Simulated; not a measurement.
ZrN:
```xyz
2
Lattice="0.0000 2.2930 2.2930 2.2930 0.0000 2.2930 2.2930 2.2930 0.0000" Properties=species:S:1:pos:R:3 pbc="T T T"
N      0.0000     0.0000     0.0000
Zr     2.2930     2.2930     2.2930
```

Relaxed with r²SCAN. Special points in fractions of this cell's reciprocal vectors: Γ (0.000, 0.000, 0.000); X (0.500, 0.000, 0.500); U (0.625, 0.250, 0.625); K (0.375, 0.375, 0.750); L (0.500, 0.500, 0.500); W (0.500, 0.250, 0.750).

Task: List the band energies nearest the Fermi level at these points for DFT-r²SCAN with PAW potentials.

Result: In eV from the Fermi level; about four levels below and three above (degenerate sets whole), none deeper than 8.9 eV; … stands for higher levels left out; points with the same levels are listed once.

| k | below | above |
|---|---|---|
| Γ | -3.05 -3.05 -3.05 -0.41 -0.41 -0.41 | … |
| X | -4.99 -3.56 -3.56 -3.56 | 3.43 4.56 4.56 |
| U | -5.89 -5.15 -4.88 -0.76 | 3.48 3.71 5.29 |
| L | -8.08 -6.14 -6.14 | 3.10 3.13 3.13 |
| W | -5.87 -5.13 -5.13 | 1.02 1.02 4.57 |

Space group Fm-3m (rock salt). The r²SCAN relaxation kept the symmetry of its start; of distortions, only those at the zone centre were tested. No spin polarisation was allowed. With an odd number of electrons in the cell and no spin polarisation, the count alone makes it a metal. Spin–orbit coupling is left out wherever it is not named.

Potentials: the later of the program's two PAW sets.
